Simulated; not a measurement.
## Is this RuW structure a true minimum?

It was relaxed at this level from a Materials Project cell.

Theory: DFT PBE, scalar-relativistic, plane waves, PAW. Settings: cutoff 420 eV, Γ-centred mesh 24×24×12 on the computed 2-atom cell, Gaussian smearing of 0.10 eV; no spin polarisation.

The cell below (2 atoms, space group P-6m2 (No. 187)) is relaxed within its symmetry.

```
CELL_PARAMETERS angstrom
2.78456 0.00000 0.00000
-1.39228 2.41150 0.00000
0.00000 0.00000 4.46411
ATOMIC_POSITIONS crystal
Ru 0.00000 0.00000 0.50000
W 0.66667 0.33333 0.00000
```

For the test a repeat of it with 8 atoms (edges 4.46, 5.57, 5.57 Å) was strained at random (σ = 1.5 % a component), the atoms were moved at random (σ = 0.05 Å), and all was relaxed again on a coarse 6×6×6 mesh (in the run’s order of axes) with 0.20 eV smearing, with no symmetry imposed.

These runs have no spin–orbit coupling, which can matter for W.

Q: Is the structure stable against such a distortion?

A: It returns, within 1 meV/atom of the unmoved cell on that mesh and with the same symmetry when read at 0.1 Å. No instability shows in this cell; modes of other wave vectors, which need another repeat, aren't tested.

Wall times, where recorded: PBE single point (8 atoms), 8.1 s; PBE cell relaxation (2 runs, 2 to 8 atoms), 69 s to 4.3 min each. They ran on one thread of Intel Xeon 6975P-C (Granite Rapids). This isn't a like-for-like benchmark. The hosts were shared with other jobs. The program was a development build.
